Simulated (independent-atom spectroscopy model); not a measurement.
# Electron backscattering and penetration of Eu₂BPd₆

Material: Eu₂BPd₆, density 10.377 g/cm³ (from a DFT-relaxed cell). Monte Carlo simulation with 6000 electron tracks, free-atom Dirac elastic cross sections and the Joy-Luo stopping power; no straggling, secondaries or channelling.

Input settings:

```yaml
task: "sem"
elements: ["Eu", "B", "Pd"]
counts: [2, 1, 6]
density: 10.377   # g/cm^3
beam_energy: [7, 10, 25]   # keV
tilt: 45   # deg
```

Beam tilt 45° from the normal.

| beam (keV) | backscatter coefficient | mean exit energy / beam energy | depth holding 99 % of tracks (nm) | median deposition depth (nm) | radius holding 90 % of exits (nm) |
| --- | --- | --- | --- | --- | --- |
| 7 | 0.48 | 0.76 | 170 | 44 | 93 |
| 10 | 0.49 | 0.77 | 280 | 77 | 160 |
| 25 | 0.50 | 0.78 | 1200 | 340 | 700 |

Run: 1.2 s of CPU time on 1 thread of Intel(R) Xeon(R) Processor @ 2.60GHz (shared host), peak memory 0.87 GiB.
